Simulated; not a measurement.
NaF (rock salt, Fm-3m) under volume change, the unnamed program at the PBE level (PAW), scaled uniformly.

| V (Å³/atom) | E − E(relaxed) (meV/atom) | P (GPa) | gap on the k-mesh (eV) |
|---|---|---|---|
| 11.814 | 17.6 | 5.24 | 6.60 |
| 12.204 | … | … | … |
| 12.593 | 1.8 | 1.47 | 6.25 |
| 12.983 | 0.0 | 0.01 | 6.09 |
| 13.372 | … | … | … |
| 13.762 | 5.8 | -2.27 | 5.80 |
| 14.151 | 12.4 | -3.16 | 5.67 |

Fill in the missing entries.


- 13.372, E − E(relaxed) (meV/atom): 1.5
- 13.372, P (GPa): -1.22
- 13.372, gap on the k-mesh (eV): 5.94
- 12.204, E − E(relaxed) (meV/atom): 7.4
- 12.204, P (GPa): 3.20
- 12.204, gap on the k-mesh (eV): 6.42

What does a third-order Birch–Murnaghan fit give for V₀, B₀ and B′?

V₀ = 12.99 Å³/atom, B₀ = 44.7 GPa, B′ = 4.5.

How does the gap respond to pressure near equilibrium?

dE_g/d ln V ≈ -5.2 eV, so dE_g/dP = −(dE_g/d ln V)/B₀ ≈ 120 meV/GPa (for the gap sampled on this mesh).

Symmetry was held in the PBE relaxation.

Potentials: the earlier of the program's two PAW sets.
